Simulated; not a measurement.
RaF2: levels along high-symmetry lines

```xyz
3
Lattice="0.0000 3.1840 3.1840 3.1840 0.0000 3.1840 3.1840 3.1840 0.0000" Properties=species:S:1:pos:R:3 pbc="T T T"
Ra    0.0000    0.0000    0.0000
F     1.5920    1.5920    1.5920
F     4.7760    4.7760    4.7760
```

Atoms are numbered in the order listed.

The cell is COD entry 1010655, as deposited and not checked against the literature; nothing was relaxed. It is an old determination, and later ones may differ.

Theory: DFT, PBE, all-electron LAPW, Dirac equation with spin-orbit coupling.

Numerical set-up: a Γ-centred 8×8×8 k mesh, Fermi–Dirac smearing of 0.03 eV, basis error target 0.5 meV/atom, no spin polarisation.

Points in fractions of the reciprocal vectors of this cell: Γ (0, 0, 0), X (0.5, 0, 0.5), U (0.625, 0.25, 0.625), K (0.375, 0.375, 0.75), L (0.5, 0.5, 0.5), W (0.5, 0.25, 0.75). The path joins them by straight lines in the order Γ–X–U–K–Γ–L–W–X; legs that retrace an earlier one aren't tabulated. Energies are in eV from the top of the valence band.

Metal or insulator at this level of theory?

An insulator or semiconductor: gap 5.87 eV, indirect from X (0.5, 0, 0.5) to Γ.

Tabulate bands 54 to 59, counted from the lowest band of the run, along the path.


```json
{"k (1/Å)": "0.00", "point": "Γ", "band 54": "-0.27", "band 55": "-0.27", "band 56": "-0.27", "band 57": "5.87", "band 58": "5.87", "band 59": "9.61"}
{"k (1/Å)": "0.20", "point": "", "band 54": "-0.35", "band 55": "-0.23", "band 56": "-0.23", "band 57": "6.21", "band 58": "6.21", "band 59": "9.40"}
{"k (1/Å)": "0.39", "point": "", "band 54": "-0.38", "band 55": "-0.15", "band 56": "-0.15", "band 57": "7.05", "band 58": "7.05", "band 59": "8.97"}
{"k (1/Å)": "0.59", "point": "", "band 54": "-0.39", "band 55": "-0.06", "band 56": "-0.06", "band 57": "7.49", "band 58": "7.49", "band 59": "9.35"}
{"k (1/Å)": "0.79", "point": "", "band 54": "-0.46", "band 55": "-0.01", "band 56": "-0.01", "band 57": "7.20", "band 58": "7.20", "band 59": "9.40"}
{"k (1/Å)": "0.99", "point": "X", "band 54": "-0.53", "band 55": "0.00", "band 56": "0.00", "band 57": "7.06", "band 58": "7.06", "band 59": "9.17"}
{"k (1/Å)": "1.06", "point": "", "band 54": "-0.53", "band 55": "-0.01", "band 56": "-0.01", "band 57": "7.07", "band 58": "7.07", "band 59": "9.19"}
{"k (1/Å)": "1.13", "point": "", "band 54": "-0.50", "band 55": "-0.03", "band 56": "-0.03", "band 57": "7.10", "band 58": "7.10", "band 59": "9.25"}
{"k (1/Å)": "1.20", "point": "", "band 54": "-0.44", "band 55": "-0.07", "band 56": "-0.07", "band 57": "7.15", "band 58": "7.15", "band 59": "9.33"}
{"k (1/Å)": "1.27", "point": "", "band 54": "-0.38", "band 55": "-0.11", "band 56": "-0.11", "band 57": "7.23", "band 58": "7.23", "band 59": "9.42"}
{"k (1/Å)": "1.34", "point": "U", "band 54": "-0.32", "band 55": "-0.15", "band 56": "-0.15", "band 57": "7.32", "band 58": "7.32", "band 59": "9.50"}
{"k (1/Å)": "1.46", "point": "", "band 54": "-0.30", "band 55": "-0.17", "band 56": "-0.17", "band 57": "7.38", "band 58": "7.38", "band 59": "9.60"}
{"k (1/Å)": "1.58", "point": "", "band 54": "-0.30", "band 55": "-0.19", "band 56": "-0.19", "band 57": "7.43", "band 58": "7.43", "band 59": "9.75"}
{"k (1/Å)": "1.70", "point": "", "band 54": "-0.30", "band 55": "-0.19", "band 56": "-0.19", "band 57": "7.43", "band 58": "7.43", "band 59": "9.75"}
{"k (1/Å)": "1.82", "point": "", "band 54": "-0.30", "band 55": "-0.17", "band 56": "-0.17", "band 57": "7.38", "band 58": "7.38", "band 59": "9.60"}
{"k (1/Å)": "1.94", "point": "K", "band 54": "-0.32", "band 55": "-0.15", "band 56": "-0.15", "band 57": "7.32", "band 58": "7.32", "band 59": "9.50"}
{"k (1/Å)": "2.15", "point": "", "band 54": "-0.35", "band 55": "-0.11", "band 56": "-0.11", "band 57": "7.70", "band 58": "7.70", "band 59": "9.49"}
{"k (1/Å)": "2.36", "point": "", "band 54": "-0.44", "band 55": "-0.09", "band 56": "-0.09", "band 57": "7.88", "band 58": "7.88", "band 59": "9.25"}
{"k (1/Å)": "2.57", "point": "", "band 54": "-0.44", "band 55": "-0.18", "band 56": "-0.18", "band 57": "7.14", "band 58": "7.14", "band 59": "9.30"}
{"k (1/Å)": "2.78", "point": "", "band 54": "-0.35", "band 55": "-0.25", "band 56": "-0.25", "band 57": "6.24", "band 58": "6.24", "band 59": "9.48"}
{"k (1/Å)": "2.99", "point": "Γ", "band 54": "-0.27", "band 55": "-0.27", "band 56": "-0.27", "band 57": "5.87", "band 58": "5.87", "band 59": "9.61"}
{"k (1/Å)": "3.16", "point": "", "band 54": "-0.32", "band 55": "-0.26", "band 56": "-0.26", "band 57": "6.12", "band 58": "6.12", "band 59": "9.57"}
{"k (1/Å)": "3.33", "point": "", "band 54": "-0.40", "band 55": "-0.24", "band 56": "-0.24", "band 57": "6.78", "band 58": "6.78", "band 59": "9.48"}
{"k (1/Å)": "3.50", "point": "", "band 54": "-0.41", "band 55": "-0.19", "band 56": "-0.19", "band 57": "7.57", "band 58": "7.57", "band 59": "9.41"}
{"k (1/Å)": "3.67", "point": "", "band 54": "-0.31", "band 55": "-0.13", "band 56": "-0.13", "band 57": "8.27", "band 58": "8.27", "band 59": "9.38"}
{"k (1/Å)": "3.84", "point": "L", "band 54": "-0.25", "band 55": "-0.10", "band 56": "-0.10", "band 57": "8.79", "band 58": "8.79", "band 59": "9.05"}
{"k (1/Å)": "3.98", "point": "", "band 54": "-0.25", "band 55": "-0.10", "band 56": "-0.10", "band 57": "8.54", "band 58": "8.54", "band 59": "8.91"}
{"k (1/Å)": "4.12", "point": "", "band 54": "-0.26", "band 55": "-0.11", "band 56": "-0.11", "band 57": "8.01", "band 58": "8.01", "band 59": "9.21"}
{"k (1/Å)": "4.26", "point": "", "band 54": "-0.28", "band 55": "-0.14", "band 56": "-0.14", "band 57": "7.62", "band 58": "7.62", "band 59": "9.56"}
{"k (1/Å)": "4.40", "point": "", "band 54": "-0.31", "band 55": "-0.20", "band 56": "-0.20", "band 57": "7.39", "band 58": "7.39", "band 59": "9.83"}
{"k (1/Å)": "4.54", "point": "W", "band 54": "-0.32", "band 55": "-0.25", "band 56": "-0.25", "band 57": "7.31", "band 58": "7.31", "band 59": "9.94"}
{"k (1/Å)": "4.64", "point": "", "band 54": "-0.36", "band 55": "-0.20", "band 56": "-0.20", "band 57": "7.28", "band 58": "7.28", "band 59": "9.76"}
{"k (1/Å)": "4.74", "point": "", "band 54": "-0.42", "band 55": "-0.13", "band 56": "-0.13", "band 57": "7.21", "band 58": "7.21", "band 59": "9.51"}
{"k (1/Å)": "4.83", "point": "", "band 54": "-0.48", "band 55": "-0.06", "band 56": "-0.06", "band 57": "7.14", "band 58": "7.14", "band 59": "9.33"}
{"k (1/Å)": "4.93", "point": "", "band 54": "-0.53", "band 55": "-0.02", "band 56": "-0.02", "band 57": "7.08", "band 58": "7.08", "band 59": "9.21"}
{"k (1/Å)": "5.03", "point": "X", "band 54": "-0.53", "band 55": "0.00", "band 56": "0.00", "band 57": "7.06", "band 58": "7.06", "band 59": "9.17"}
```

Kohn–Sham gaps of semilocal functionals usually fall short of measured ones.

Run time: the run behind this (3 atoms in its input) took 49 s of wall time on one thread of AMD EPYC 9R45 (Zen 5), with a peak memory of 0.69 GiB. Command: `dft run input.yaml --threads 1 --pin off --max-ram 4096MiB --backend cpu --events-out ev --progress --plain --runs-dir out`. The host was shared, and the program was a development build.
